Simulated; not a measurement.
According to DFT-PBE+D3(BJ) with PAW potentials, VBi₂Te₄ in the trigonal phase (R-3m; V on 3a, Bi on 6c, Te on 6c, Te on 6c) relaxes to a = 4.269 Å, c = 40.131 Å. V has 6 nearest neighbours from 2.83 Å (octahedral); Bi has 6 nearest neighbours from 3.03 Å (octahedral); Te on 6c has 3 nearest neighbours from 3.03 Å (trigonal pyramidal). Against the elements it lies at -157 meV/atom, with no fitted shifts.

Electronic character: no gap, with almost no states at the Fermi level (zero-gap or semimetallic). The magnetic state found is ferromagnetic. The net moment is 0.43 μB per atom.

The start of the workflow was typed in or built on a structure type; neither database checked (COD, Materials Project) lists it. Its standing as an ambient phase is unchecked. Symmetry was held in the PBE+D3(BJ) relaxation; its stability against distortions is not shown here. Spin order of the final state: ferromagnetic, the only order run, not a proven ground state. The cell computed holds one magnetic atom, so no antiferromagnetic order was within reach. No Hubbard U is applied. The references are the lowest solids computed at this level, not always the standard phases. Scalar-relativistic: spin–orbit coupling is off unless named, which matters more the heavier the elements.

Potentials: the earlier of the program's two PAW sets.
